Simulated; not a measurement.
Ta₄N₅ (space group I4/m)

```
Ta4N5
1.0
   -3.41183     3.41183     2.12831
    3.41183    -3.41183     2.12831
    3.41183     3.41183    -2.12831
Ta N
4 5
Direct
  0.21556   0.60483   0.82040
  0.78444   0.39517   0.17960
  0.39517   0.21556   0.61073
  0.60483   0.78444   0.38927
  0.50000   0.50000   0.00000
  0.09176   0.30610   0.39786
  0.90824   0.69390   0.60214
  0.69390   0.09176   0.78566
  0.30610   0.90824   0.21434
```

This relaxed cell (volume V₀) is scaled evenly in all directions, its shape held. The atoms relax within the cell's symmetry.

Computed with PBEsol (plane waves to 420 eV, PAW, scalar-relativistic). k mesh 13×13×13 (Γ-centred), Fermi-Dirac smearing 0.05 eV. The energy includes the smearing's −TS. Compression counts positive. With the shape held, the modulus is that of even scaling; a crystal free to change shape is softer. Spin-orbit coupling is left out, though Ta is heavy. Ta4N5 is run without spin polarisation. Ta4N5 was relaxed with its symmetry unable to fall. This structure of Ta4N5 comes from the Materials Project and wasn't matched to a measured cell, so whether it has been observed is unchecked. ΔE is measured from the relaxed starting cell. The last digit holds for this mesh only.

| V (Å³/atom) | ΔE (meV/atom) |
|---|---|
| 10.350 | 43.2 |
| 10.482 | withheld |
| 10.615 | 14.9 |
| 10.747 | 6.5 |
| 10.879 | 1.6 |
| 11.011 | 0.0 |
| 11.143 | 1.5 |
| 11.275 | 5.9 |
| 11.407 | 13.1 |
| 11.540 | 22.8 |
| 11.672 | 35.0 |

Q: Fit a third-order Birch-Murnaghan form (E₀, V₀, B₀, B₀′ free) to the given rows and predict ΔE at V = 10.482.

A: Least squares on the 10 given rows: ΔE = E₀ + (9V₀B₀/16)·y²·[2 + (B₀′ − 4)y], y = (V₀/V)^(2/3) − 1, with V₀ = 11.012 Å³/atom, B₀ = 313.0 GPa (160.2 GPa = 1 eV/Å³; the term in eV is multiplied by 1000), B₀′ = 4.13, E₀ = 0.01 meV/atom; root-mean-square residual 0.02 meV/atom. At 10.482 the fit gives 27.1 meV/atom; the calculation gives 27.0 meV/atom, so the interpolation is off by 0.1 (+0.4 %). For the pressure the fit gives 17.1 GPa against the computed 17.1 GPa.

(Under strain, the slope of the energy per volume gives the stress and its curvature an elastic modulus.)
